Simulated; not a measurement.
GeSe:
Space group Pnma (No. 62); a = 11.016 Å, b = 3.792 Å, c = 4.588 Å, α = β = γ = 90.00°

| atom | site | symmetry | x | y | z |
|---|---|---|---|---|---|
| Ge | 4c | .m. | 0.1254 | 0.2500 | 0.1177 |
| Se | 4c | .m. | 0.1488 | 0.7500 | 0.4876 |

Relaxed at zero pressure with r²SCAN+D4 in a plane-wave PAW code.

Problem. The volume is lowered by 6 % and shape and atoms relax at that volume. What pressure results, and how do the axes share the change?

Solution. 1.7 GPa; a -2.5 %, b -0.2 %, c -3.4 %; the energy rises by 7 meV/atom.

Problem. The gap sampled on the k-mesh is 1.07 eV before. And after?

Solution. 0.94 eV.

Problem. Give the new structure.

Solution. 
Space group Pnma (No. 62); a = 10.7404 Å, b = 3.7831 Å, c = 4.4338 Å, α = 90.00°, β = 90.00°, γ = 90.00°

```tsv
atom	site	symmetry	x	y	z
Ge	4c	.m.	0.1205	0.2500	0.1124
Se	4c	.m.	0.1471	0.7500	0.4918
```

The phase is kept; no other phase was compared at this pressure.

The r²SCAN+D4 relaxation kept the symmetry of its start; of distortions, only those at the zone centre were tested. Spin–orbit coupling is left out wherever it is not named.

Potentials: the later of the program's two PAW sets.
